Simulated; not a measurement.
BaTiHO2:
```
BaTiHO2
1.0
    3.99375     0.00000     0.00000
    0.00000     3.99375     0.00000
    0.00000     0.00000     3.91381
Ba Ti O H
1 1 2 1
Cartesian
  1.99687   1.99687   1.95690
  0.00000   0.00000   0.00000
  1.99687   0.00000   0.00000
  0.00000   1.99687   0.00000
  0.00000   0.00000   1.95690
```
The run is spin-polarised; directions of the spins, atom by atom: 0 ↑ 0 0 0.

Relaxed with PBEsol. Special points in fractions of this cell's reciprocal vectors: Γ (0.000, 0.000, 0.000); X (0.000, 0.500, 0.000); M (0.500, 0.500, 0.000); Z (0.000, 0.000, 0.500); R (0.000, 0.500, 0.500); A (0.500, 0.500, 0.500).

List the band energies nearest the Fermi level at these points for DFT-PBEsol with PAW potentials.

In eV from the Fermi level; about four levels below and three above (degenerate sets whole), none deeper than 8.9 eV; points with the same levels are listed once.

| k | below | above |
|---|---|---|
| Γ ↑ | -3.33 -3.33 -0.40 -0.36 -0.36 | 2.03 2.14 2.19 |
| X ↑ | -4.65 -4.60 -4.56 -0.17 | 1.16 1.42 1.45 |
| M ↑ | -5.70 -5.56 -5.56 -2.95 | 1.46 1.46 1.93 |
| Z ↑ | -2.67 -0.50 -0.50 -0.19 | 0.32 2.19 4.31 |
| R ↑ | -4.33 -3.64 -3.14 -1.27 | 0.19 1.15 1.49 |
| A ↑ | -4.99 -4.42 -4.42 -2.89 | 0.47 1.22 1.22 |
| Γ ↓ | -4.00 -3.34 -3.34 -0.04 | 0.26 0.26 2.05 |
| X ↓ | -4.83 -4.58 -4.57 -4.52 | 0.48 1.22 1.79 |
| M ↓ | -5.62 -5.48 -5.48 -2.98 | 2.04 2.04 2.29 |
| Z ↓ | -5.01 -3.49 -3.49 -2.68 | 0.11 0.11 0.19 |
| R ↓ | -4.28 -3.65 -3.14 -0.77 | 0.48 1.66 1.83 |
| A ↓ | -4.94 -4.34 -4.34 -2.92 | 0.78 1.77 1.77 |

Space group P4/mmm. The start of the workflow was typed in or built on a structure type; neither database checked (COD, Materials Project) lists it. Whether it is the stable phase at ambient conditions was not checked. The PBEsol relaxation kept the symmetry of its start; its stability against distortions is not shown here. Spin order of the final state: ferromagnetic, with 0.60 μB per cell. It is not a proven ground state: of 4 collinear starts compared on coarse meshes, the ferromagnetic one lost its moments, and an antiferromagnetic order alternating along c came out slightly lowest. No Hubbard U is applied. The compound may be a true metal, but semilocal functionals without U, or a wrong spin order, can also close a gap. Scalar-relativistic: spin–orbit coupling is off unless named, which matters more the heavier the elements.

Potentials: the later of the program's two PAW sets.
